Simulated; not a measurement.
Polymorphs of Al, each relaxed with PBEsol (plane waves, PAW):

A: fcc (Cu type) (Fm-3m)
a = b = c = 4.0140 Å, α = β = γ = 90.00°

| atom | site | symmetry | x | y | z |
|---|---|---|---|---|---|
| Al | 4a | m-3m | 0.0000 | 0.0000 | 0.0000 |

B: bcc (W type) (Im-3m)
a = b = c = 3.213 Å, α = β = γ = 90.00°

```json
[
 {"atom": "Al", "site": "2a", "symmetry": "m-3m", "x": "0.0000", "y": "0.0000", "z": "0.0000"}
]
```

Task: Rank these by energy per atom at 0 K (lowest first), as PBEsol gives it.

Result: A (+0 meV/atom), B (+98 meV/atom)

Not the usual ambient phase: B. Unstable at this level: B. All cells were relaxed under the symmetry of their starts (and spin orders); stability against distortions was not tested throughout.

Energies hold the estimated change up to a 700 eV cutoff; steps of a few meV lie near the error of the meshes.

Potentials: the earlier of the program's two PAW sets. The files were generated under PBE; for other functionals the program regenerates the frozen cores, and for LDA and PBEsol the local potential too.
